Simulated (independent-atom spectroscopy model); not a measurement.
K₃ScSi₂O₇: X-ray fluorescence

Material: K₃ScSi₂O₇, density 2.836 g/cm³ (from a DFT-relaxed cell). Simulated primary fluorescence of a thick homogeneous sample (Sherman equation, xraylib cascade cross sections); no secondary enhancement or detector response. Only a fixed set of main lines is modelled (Kα, Kβ; from Sc Lℓ, Lη, Lα, Lβ1-4,6,15, Lγ1-3; from Gd Mα and Mβ, which are rough), and Siegbahn partners within 80 eV are merged at their weighted mean. Lines under 1 keV or 0.3 % are left out.

Conditions: 17.479 keV photons, incidence 45°, take-off 45° from the surface.

```
energy (keV)  assignment  relative intensity  depth (μm)
       1.740    Si Kα1,2                 2.2         2.7
       3.313     K Kα1,2               100.0         8.8
       3.590     K Kβ1,3                14.3          11
       4.089    Sc Kα1,2                42.8         5.7
       4.460    Sc Kβ1,3                 6.9         7.1
```

The depth is the 1/e sampling depth of each line in this geometry.

Q: How do the shares of the listed intensity compare with the atomic fractions?

A: K: 68.8 % of the intensity, 23.1 % of the atoms; Sc: 29.9 % of the intensity, 7.7 % of the atoms; Si: 1.3 % of the intensity, 15.4 % of the atoms. Excitation, fluorescence yield and absorption in the matrix differ from line to line. No peak is listed for O (not excited, outside the range or under the cut).
